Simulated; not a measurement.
HfAs4Si2:
```
CELL_PARAMETERS angstrom
      3.77769     0.00000     0.00000
     -1.88885     3.27158     0.00000
      0.00000     0.00000    46.00000
ATOMIC_POSITIONS crystal
  As 0.33333 0.66667 0.39254
  Si 0.66667 0.33333 0.41543
  As 0.66667 0.33333 0.46610
  Hf 0.00000 0.00000 0.50000
  As 0.33333 0.66667 0.53390
  Si 0.33333 0.66667 0.58457
  As 0.66667 0.33333 0.60746
```
Free-standing layer in the xy plane with vacuum along z and no interaction between images.

In-plane strain on the PBE-relaxed layer, atoms relaxed; PBE (plane waves, PAW). Strained cells keep their symmetry and size, so buckling under compression is not allowed; words on stability below refer to the unstrained layer.

```json
[
 {"strain x / y (%)": "-4 / -4", "ΔE (meV/atom)": "?", "tension xx (N/m)": "?", "tension yy (N/m)": "?", "thickness (Å)": "?", "work function (eV)": "?"},
 {"strain x / y (%)": "-2 / -2", "ΔE (meV/atom)": "7.8", "tension xx (N/m)": "-3.62", "tension yy (N/m)": "-3.62", "thickness (Å)": "10.00", "work function (eV)": "4.41"},
 {"strain x / y (%)": "-1 / 0", "ΔE (meV/atom)": "0.7", "tension xx (N/m)": "-1.32", "tension yy (N/m)": "-0.42", "thickness (Å)": "9.91", "work function (eV)": "4.48"},
 {"strain x / y (%)": "0 / 0", "ΔE (meV/atom)": "0.0", "tension xx (N/m)": "0.00", "tension yy (N/m)": "0.00", "thickness (Å)": "9.89", "work function (eV)": "4.51"},
 {"strain x / y (%)": "1 / 0", "ΔE (meV/atom)": "?", "tension xx (N/m)": "?", "tension yy (N/m)": "?", "thickness (Å)": "?", "work function (eV)": "?"},
 {"strain x / y (%)": "2 / 2", "ΔE (meV/atom)": "7.7", "tension xx (N/m)": "3.38", "tension yy (N/m)": "3.38", "thickness (Å)": "9.79", "work function (eV)": "4.57"},
 {"strain x / y (%)": "4 / 4", "ΔE (meV/atom)": "29.8", "tension xx (N/m)": "6.24", "tension yy (N/m)": "6.24", "thickness (Å)": "9.70", "work function (eV)": "4.63"}
]
```

Q: What belongs in the gaps?

A: 
- 1 / 0, ΔE (meV/atom): 0.8
- 1 / 0, tension xx (N/m): 1.37
- 1 / 0, tension yy (N/m): 0.38
- 1 / 0, thickness (Å): 9.86
- 1 / 0, work function (eV): 4.52
- -4 / -4, ΔE (meV/atom): 32.0
- -4 / -4, tension xx (N/m): -7.89
- -4 / -4, tension yy (N/m): -7.89
- -4 / -4, thickness (Å): 10.12
- -4 / -4, work function (eV): 4.33

Space group P-3m1 (MA2Z4 (octahedral core, outer Z over the far inner Z)-type). The layer was typed in or built on a layer type; whether it exists free-standing was not checked. The PBE relaxation kept the symmetry of its start; its stability against distortions is not shown here. No spin polarisation was allowed. Scalar-relativistic: spin–orbit coupling is off unless named, which matters more the heavier the elements.

Potentials: the later of the program's two PAW sets.
